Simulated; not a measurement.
Input file for the program:

Input:
```yaml
crystal:
  lattice:
    - [0.0, 2.5476212345, 2.5476212345]
    - [2.5476212345, 0.0, 2.5476212345]
    - [2.5476212345, 2.5476212345, 0.0]
  atoms:
    - { symbol: Pt, position: [0.0, 0.0, 0.0] }
    - { symbol: Al, position: [0.5, 0.5, 0.5] }
kpoints:
  mp_grid: { grid: [14, 14, 14] }
hamiltonian:
  xc: r2scan
  pseudopotentials: { kind: paw }
scf:
  occupations: { method: gaussian, width: 0.1 }
relax:
  f_tol: 0.002
  max_steps: 60
  cell: { stress_tol: 0.015 }
output: { eigenvalues: true }
```

Output (shortened):

```
Pseudopotential: Pt, paw, valence charge 18
Pseudopotential: Al, paw, valence charge 3
Functional definition: r2SCAN
Crystal: 2 atoms, lattice volume = 33.070 Å³
Basis set: ecut = 500 eV, 869 PW (Γ), exchange–correlation on 108×108×108 points (64 copies of the dense FFT grid, shifted against one another)
Bands: 15, of which v1, the nominal top of the filled ones, is band 11 counted from 1 (10 counted from 0)
Symmetry: 48 space group operations
Space group: Fm-3m (ITA 225), of the structure as read, at distance tolerance 3.2e-5 Å
k-points: 104 of 2744
SCF iter   1: F=—  HF=-13078.410302 eV  |F-HF|=—  |Δ(HF+E_count)|=         —  Δρ=1.03e-2  dr2=5.24e-2  dr2_τ=2.51e-2  ethr=1.77e-3  ⟨swp⟩=5.0  Hψ=8017  notcnv=0
preconditioner: auto → Kerker (q_TF=auto, 2.529 Å⁻¹)
SCF iter   2: F=—  HF=-13078.433060 eV  |F-HF|=—  |Δ(HF+E_count)|=   2.28e-2  Δρ=3.89e-3  dr2=7.67e-3  dr2_τ=1.11e-3  ethr=2.49e-4  ⟨swp⟩=2.8  Hψ=3374  notcnv=0  defer=46
SCF iter   3: F=—  HF=-13078.432202 eV  |F-HF|=—  |Δ(HF+E_count)|=   8.58e-4  Δρ=1.68e-3  dr2=9.19e-4  dr2_τ=3.77e-5  ethr=3.65e-5  ⟨swp⟩=2.6  Hψ=2144  notcnv=0  defer=46
SCF iter   4: F=—  HF=-13078.432071 eV  |F-HF|=—  |Δ(HF+E_count)|=   1.31e-4  Δρ=3.57e-4  dr2=4.92e-5  dr2_τ=2.45e-6  ethr=4.38e-6  ⟨swp⟩=2.7  Hψ=2378  notcnv=0  defer=46
SCF iter   5: F=—  HF=-13078.432072 eV  |F-HF|=—  |Δ(HF+E_count)|=   3.49e-7  Δρ=7.80e-5  dr2=1.00e-6  dr2_τ=5.54e-8  ethr=2.34e-7  ⟨swp⟩=2.0  Hψ=2096  notcnv=0  defer=46
SCF iter   6: F=—  HF=-13078.432072 eV  |F-HF|=—  |Δ(HF+E_count)|=   1.55e-7  Δρ=1.97e-5  dr2=1.97e-7  dr2_τ=1.89e-8  ethr=4.76e-10  ⟨swp⟩=7.0  Hψ=7387  notcnv=0
SCF iter   7: F=-13078.432072 eV  HF=-13078.432072 eV  |F-HF|=2.18e-9  |Δ(HF+E_count)|=   8.79e-9  Δρ=4.13e-6  dr2=3.64e-9  dr2_τ=5.23e-10  ethr=4.76e-10  ⟨swp⟩=4.2  Hψ=5015  notcnv=0
SCF 1 converged in 7 iterations: F = -13078.432072 eV  dr2 = 3.64e-9
relax step   1: F+E_penalty+E_count = -13078.43207174 eV  Δ(F+E_penalty+E_count) = +0.000e0 eV  max|allowed force component| = 0.0 eV/Å  Δτ_max = 0.0000 Å  P = +0.036 GPa  Ω = 33.070 Å³  (7 SCF iters, dr2 threshold 1.00e-7 eV, accepted)
Crystal: 2 atoms, lattice volume = 33.080 Å³
iter 1 solved again at ethr=1.16e-9 eV; its pass at ethr=3.10e-3 eV (dr2=2.44e-7 eV) is discarded
SCF iter   1: F=—  HF=-13078.432067 eV  |F-HF|=—  |Δ(HF+E_count)|=         —  Δρ=2.76e-5  dr2=3.00e-7  dr2_τ=3.36e-6  ethr=1.16e-9  ⟨swp⟩=2.0  Hψ=9249  notcnv=0
preconditioner: auto → Kerker (q_TF=auto, 2.529 Å⁻¹)
SCF iter   2: F=—  HF=-13078.432070 eV  |F-HF|=—  |Δ(HF+E_count)|=   3.17e-6  Δρ=9.63e-6  dr2=1.38e-8  dr2_τ=1.60e-8  ethr=1.16e-9  ⟨swp⟩=2.0  Hψ=2551  notcnv=0
SCF iter   3: F=—  HF=-13078.432070 eV  |F-HF|=—  |Δ(HF+E_count)|=   3.08e-9  Δρ=5.39e-6  dr2=5.01e-9  dr2_τ=6.35e-10  ethr=1.57e-11  ⟨swp⟩=4.0  Hψ=4975  notcnv=0
SCF iter   4: F=-13078.432070 eV  HF=-13078.432070 eV  |F-HF|=1.36e-10  |Δ(HF+E_count)|=   1.57e-9  Δρ=7.78e-7  dr2=2.61e-10  dr2_τ=3.02e-12  ethr=1.57e-11  ⟨swp⟩=4.0  Hψ=4751  notcnv=0
SCF 2 converged in 4 iterations: F = -13078.432070 eV  dr2 = 2.61e-10
relax step   2: F+E_penalty+E_count = -13078.43206988 eV  Δ(F+E_penalty+E_count) = +1.860e-6 eV  max|allowed force component| = 0.0 eV/Å  Δτ_max = 0.0000 Å  P = -0.010 GPa  Ω = 33.080 Å³  energy of the carried Pulay correction = -2.728e-6 eV  (4 SCF iters, …
Crystal: 2 atoms, lattice volume = 33.080 Å³
iter 1 solved again at ethr=1.29e-8 eV; its pass at ethr=3.10e-3 eV (dr2=2.71e-6 eV) is discarded
SCF iter   1: F=—  HF=-13078.432072 eV  |F-HF|=—  |Δ(HF+E_count)|=         —  Δρ=1.17e-6  dr2=3.62e-10  dr2_τ=3.40e-10  ethr=1.29e-8  ⟨swp⟩=3.9  Hψ=13032  notcnv=0
preconditioner: auto → Kerker (q_TF=auto, 2.529 Å⁻¹)
SCF iter   2: F=—  HF=-13078.432073 eV  |F-HF|=—  |Δ(HF+E_count)|=   1.80e-6  Δρ=7.32e-7  dr2=1.48e-10  dr2_τ=1.18e-11  ethr=1.72e-12  ⟨swp⟩=3.2  Hψ=3066  notcnv=0
SCF iter   3: F=—  HF=-13078.432073 eV  |F-HF|=—  |Δ(HF+E_count)|=  1.18e-10  Δρ=2.76e-7  dr2=3.71e-11  dr2_τ=4.21e-12  ethr=1.00e-12  ⟨swp⟩=2.3  Hψ=1963  notcnv=0
SCF iter   4: F=—  HF=-13078.432073 eV  |F-HF|=—  |Δ(HF+E_count)|=  3.64e-12  Δρ=1.33e-7  dr2=4.22e-12  dr2_τ=2.75e-13  ethr=1.00e-12  ⟨swp⟩=1.0  Hψ=1560  notcnv=0
SCF iter   5: F=-13078.432073 eV  HF=-13078.432073 eV  |F-HF|=5.46e-12  |Δ(HF+E_count)|=  1.82e-12  Δρ=3.42e-8  dr2=3.10e-13  dr2_τ=3.60e-14  ethr=1.00e-12  ⟨swp⟩=5.0  Hψ=5273  notcnv=0
SCF 3 converged in 5 iterations: F = -13078.432073 eV  dr2 = 3.10e-13
relax step   3: F+E_penalty+E_count = -13078.43207335 eV  Δ(F+E_penalty+E_count) = -3.469e-6 eV  max|allowed force component| = 0.0 eV/Å  Δτ_max = 0.0000 Å  P = -0.010 GPa  Ω = 33.080 Å³  stress off target by 9.63e-3 GPa  SCF on the basis re-selected at this …
basis re-selected at this cell: Δ(F+E_penalty+E_count) = -3.469e-6 eV, ΔP = +0.000 GPa vs the last step
the relaxation is at rest under the 48 symmetry operations that the run kept from its start: a minimum is not shown …
SCF converged after 5 iterations
Stability not checked: this state was not tested for a lower state beside it, because too few of the mixer's solves of this state at the end of the SCF gave a …
Free energy (F): -13078.432073 eV
Harris-Foulkes:  -13078.432073 eV  (|F-HF|=5.46e-12)
Internal energy: -13078.428270 eV  (E = F + TS)
E sigma→0 (E₀):  -13078.430172 eV
Entropy (-TS):   -0.003803 eV (-1.902 meV/atom)
Fermi energy:    13.892040 eV
--- Per-component energies (eV) ---
  E_band       = -282.832891
  E_kinetic    = 665.264230
  E_local      = -2270.687823  (includes V_loc(G=0)·N_el)
  E_nonlocal   = 211.694796
  E_hartree    = 881.371846
  E_xc         = -288.235576
  E_vxc        = -372.014541  (∫ρ·V_xc dr)
  E_paw        = -9954.100169  (= ΣΔE_a)
  E_vpaw       = -303.748742  (= ΣTr[D̂ρ^β])
  E_aug_tail   = 0.000148  (compensation charges beyond the density's cutoff)
  E_vtau       = 23.915366  (kinetic-family band-sum trace: ∫τ·v_τ [+ j·A + Jᵃ·Aᵃ] dr)
  E_ewald      = -2323.444119
  E_core_change = -0.291602  (= ΣΔE_core)
  E_smearing   = -0.003803  (= −TS)
  E_closure    = 0.000000  (closes the sum)
  Σ components = -13078.432073   (vs F -13078.432073, Δ=0.00e0)
  [band-id]    e_kinetic+e_local+e_nonlocal+2·e_hartree+e_vxc+e_vpaw+e_augmentation_tail+e_vtau = -282.832874   (vs E_band -282.832891, Δ=1.66e-5)
--- Forces (eV/Å), atoms counted from 1 ---
  atom   1  Pt     0.00000000     0.00000000     0.00000000
  atom   2  Al     0.00000000     0.00000000     0.00000000
  max |Σ_I F_I| component: 0.0 eV/Å
--- Stress (GPa, compression-positive) ---
       -0.009632       0.000000       0.000000
        0.000000      -0.009632       0.000000
        0.000000       0.000000      -0.009632
  P = ⅓ Tr σ = -0.0096 GPa (-0.096 kbar)
--- Band table (eV; the first three rows and the last of 104) ---
  k-point 0: bands = ["-86.3386", "-39.9947", "-39.9947", "-39.9947", "3.4773", "10.1910", "10.1910", "10.1910", "10.3344", "10.3344", "19.9129", "19.9129", "19.9129", "24.6897", "27.0282"]
  k-point 1: bands = ["-86.3386", "-39.9960", "-39.9950", "-39.9950", "3.5844", "10.1483", "10.2088", "10.2088", "10.3219", "10.3219", "19.4755", "20.0210", "20.0210", "24.5202", "26.8634"]
  k-point 2: bands = ["-86.3385", "-39.9994", "-39.9956", "-39.9956", "3.9020", "10.0281", "10.1156", "10.1156", "10.4393", "10.4393", "18.3593", "20.3132", "20.3132", "23.9989", "26.2729"]
  k-point 103: bands = ["-86.3379", "-40.0126", "-40.0096", "-40.0050", "7.5204", "9.4354", "9.7167", "9.7816", "11.9028", "12.4325", "13.7683", "14.4877", "15.7751", "24.8181", "24.9881"]
--- Relaxed structure (2 steps of the walk, 2 accepted, 1 SCFs on fresh bases) ---
  F+E_penalty+E_count = -13078.43207335 eV   max|allowed force component| = 0.0 eV/Å   (the final SCF, on the basis selected at the relaxed cell)
  cell:  # Å, volume = 33.0804 Å³
    - [0.0, 2.5478878545410732, 2.5478878545410732]
    - [2.5478878545410732, 0.0, 2.5478878545410732]
    - [2.5478878545410732, 2.5478878545410732, 0.0]
  atoms:
    - { symbol: Pt, position: [0.0, 0.0, 0.0] }
    - { symbol: Al, position: [0.5000000000000001, 0.5000000000000001, 0.5000000000000001] }
```

Cost: roughly 18 core-seconds on shared cores.

The start of the workflow was typed in or built on a structure type; neither database checked (COD, Materials Project) lists it. Whether it is the stable phase at ambient conditions was not checked. The r²SCAN relaxation kept the symmetry of its start; its stability against distortions is not shown here. No spin polarisation was allowed. Spin–orbit coupling is left out wherever it is not named.

Potentials: the later of the program's two PAW sets.

The program is a plane-wave DFT code.
